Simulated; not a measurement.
Is this SrAl stable against decomposition?

Method: DFT PBE, scalar-relativistic, plane waves, PAW. All cells share a 420 eV cutoff and Γ-centred k meshes spaced at most about 0.3 Å⁻¹ (about 0.25 or finer for metals, 2π included). No spin polarisation.

Energies over the elements count from the elements' standard structures at the same level, with no fitted energy shifts.

These are static total energies at zero pressure.

The competitors are the elements and 4 reference phases of this chemical system (from databases or known types: Sr2Al, Sr5Al9, SrAl2, SrAl4), relaxed at the same level; other known phases may be missing.

The candidate was reached from: random cell.

```
Sr Al
1.0
     3.64517    0.00000    0.00000
    -1.82258    3.15681    0.00000
     0.00000    0.00000    6.59091
Sr Al
1 1
Direct
  0.00000 0.00000 0.00000
  0.00000 0.00000 0.50000
```

The lowest competing mixture at this composition:

| phase | space group | source | share of atoms | ΔE_f (eV/atom) |
| --- | --- | --- | --- | --- |
| Sr | - | element | 0.2222 | 0.000 |
| Sr5Al9 | R-3m (No. 166) | Materials Project | 0.7778 | -0.258 |

Question: What are the hull's energy here, the candidate's formation energy and its margin?

Answer: The hull lies at -0.201 eV/atom, the weighted sum of the last column. The candidate has 0.756 eV/atom, which is 0.96 eV/atom above it. The candidate matches no cell in the subsets of the Crystallography Open Database and the Materials Project at hand. The margin is far too high for a likely synthesis.
